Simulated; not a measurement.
Question: Each is relaxed and computed with PBEsol (plane waves, PAW). Which is the only metal?
A. NiBr2, R-3m (Ni on 3a, Br on 6c)
B. BaZrS3, Pnma (Ba on 4c, Zr on 4a, S on 4c, S on 8d)
C. NaTaO3, Pnma (Na on 4c, Ta on 4b, O on 8d, O on 4c)
D. NiGe, Pnma (Ni on 4c, Ge on 4c)

Answer: D, NiGe, Pnma (Ni on 4c, Ge on 4c). NiGe: metal; BaZrS3: gap 0.92 eV (direct); NiBr2: gap 0.63 eV (indirect); NaTaO3: gap 2.69 eV. Spin orders computed, not proven ground states: NiBr2, R-3m (Ni on 3a, Br on 6c) antiferromagnetic. Standing as an ambient phase not checked: NiBr2, R-3m (Ni on 3a, Br on 6c); NaTaO3, Pnma (Na on 4c, Ta on 4b, O on 8d, O on 4c). Weakly bound layers, chains or molecules computed without a dispersion correction, so cells and soft constants are ill determined: NiBr2, R-3m (Ni on 3a, Br on 6c). All cells were relaxed under the symmetry of their starts (and spin orders); stability against distortions was not tested throughout. Rows with no word on spin ran without spin polarisation. Scalar-relativistic: spin–orbit coupling is off unless named, which matters more the heavier the elements.

Potentials: the later of the program's two PAW sets.
